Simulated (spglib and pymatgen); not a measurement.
```cif
data_Cl4Zn2
_chemical_formula_sum 'Zn2 Cl4'
_space_group_name_H-M_alt 'P42/nmc :1'
_space_group_IT_number 137
_space_group_name_Hall 'P 4n 2n -1n'
_cell_length_a 3.68538
_cell_length_b 3.68538
_cell_length_c 10.88669
_cell_angle_alpha 90.000
_cell_angle_beta 90.000
_cell_angle_gamma 90.000
loop_
_space_group_symop_operation_xyz
  'x, y, z'
  '-y+1/2, x+1/2, z+1/2'
  '-x, -y, z'
  'y+1/2, -x+1/2, z+1/2'
  'x+1/2, -y+1/2, -z+1/2'
  '-y, -x, -z'
  '-x+1/2, y+1/2, -z+1/2'
  'y, x, -z'
  '-x+1/2, -y+1/2, -z+1/2'
  'y, -x, -z'
  'x+1/2, y+1/2, -z+1/2'
  '-y, x, -z'
  '-x, y, z'
  'y+1/2, x+1/2, z+1/2'
  'x, -y, z'
  '-y+1/2, -x+1/2, z+1/2'
loop_
_atom_site_label
_atom_site_type_symbol
_atom_site_symmetry_multiplicity
_atom_site_Wyckoff_symbol
_atom_site_fract_x
_atom_site_fract_y
_atom_site_fract_z
_atom_site_occupancy
Zn1 Zn 2 a 0.00000 0.00000 0.00000 1
Cl1 Cl 4 d 0.50000 0.00000 0.12314 1
```

### Question
How many optical modes are there at Γ, of which symmetry, and which show in IR and Raman spectra?

### Answer
Point group 4/mmm, 6 atoms in the primitive cell, 18 modes. Γ = A1g + 2B1g + 3Eg + 2A2u + B2u + 3Eu. Acoustic: A2u + Eu. IR active: A2u + 2Eu. Raman active: A1g + 2B1g + 3Eg. Silent: B2u. (Labels as in phonopy's character tables, standard setting.)

### Question
Can this crystal be polar, piezoelectric or chiral, and how many independent tensor components has it?

### Answer
```
Property                                                                                Value
------------------------  -------------------------------------------------------------------
Point group                                                                             4/mmm
Centre of inversion                                                                       yes
Chiral (Sohncke) group                                                                     no
Spontaneous polarisation                                                            forbidden
Dielectric tensor                                       2 independent; non-zero ε11, ε22, ε33
Piezoelectric tensor                                                                 all zero
Elastic tensor            6 independent; non-zero C11, C12, C13, C22, C23, C33, C44, C55, C66
```

(Cartesian frame: a along x, b in the xy plane; Voigt indices.)

The structure is the DFT-relaxed one (GGA, GGA+U or r2SCAN) of Materials Project entry mp-567279. Worked out with spglib and pymatgen to 0.01 Å.
